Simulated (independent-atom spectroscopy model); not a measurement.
**Angle-resolved photoemission from 0.56 nm VO₂ on SrTiO₃**

Model calculation of the angle-resolved photoelectron peak ratio of a uniform film on a substrate, with effective attenuation lengths from TPP-2M inelastic mean free paths (nominal band gaps) corrected for elastic scattering by the single-scattering albedo, Dirac-Hartree-Slater cross sections, magic-angle geometry in the dipole approximation. Angles are from the surface normal. Film VO₂ (4.54 g/cm³) on SrTiO₃ (5.12 g/cm³), photon energy 5414.7 eV, peaks V 2s (film) and Ti 1s (substrate).

Attenuation lengths: 6.82 nm for the film peak in the film, 0.894 nm for the substrate peak in the film and 0.856 nm in the substrate.

The ratio is R = R∞·[1 − exp(−d/(L_f cos θ))]/exp(−d/(L_s cos θ)), with L_f and L_s the first two lengths and R∞ = 1.200 the ratio of the bulk signals, which holds the third.

```
emission angle (°)  film/substrate ratio
                 0                 0.177
                10                 0.181
                20                 0.196
                30                 0.224
                40                 0.276
                45                 0.319
                50                 0.381
                55                 0.477
```
